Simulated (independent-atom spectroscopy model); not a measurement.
Model calculation of the angle-resolved photoelectron peak ratio of a uniform film on a substrate, with effective attenuation lengths from TPP-2M inelastic mean free paths (nominal band gaps) corrected for elastic scattering by the single-scattering albedo, Dirac-Hartree-Slater cross sections, magic-angle geometry in the dipole approximation. Angles are from the surface normal. Film TaN (13.21 g/cm³) on InP (4.81 g/cm³), photon energy 1486.7 eV, peaks Ta 4d5/2 (film) and In 3d5/2 (substrate).

Attenuation lengths: 1.43 nm for the film peak in the film, 1.23 nm for the substrate peak in the film and 1.98 nm in the substrate.

Q: The model is R = R∞·[1 − exp(−d/(L_f cos θ))]/exp(−d/(L_s cos θ)), with L_f and L_s the lengths of the film and substrate peaks in the film, and R∞ = 1.050 the ratio of the two bulk signals. How thick is the film?

| emission angle (°) | film/substrate ratio |
| --- | --- |
| 0 | 2.03 |
| 10 | 2.09 |
| 20 | 2.27 |
| 30 | 2.63 |
| 40 | 3.32 |
| 45 | 3.90 |
| 50 | 4.78 |
| 55 | 6.20 |

A: d = 1.4 nm. At normal emission 1 − exp(−d/L_f) = 0.623 and exp(−d/L_s) = 0.322, which gives R ≈ 2.03.
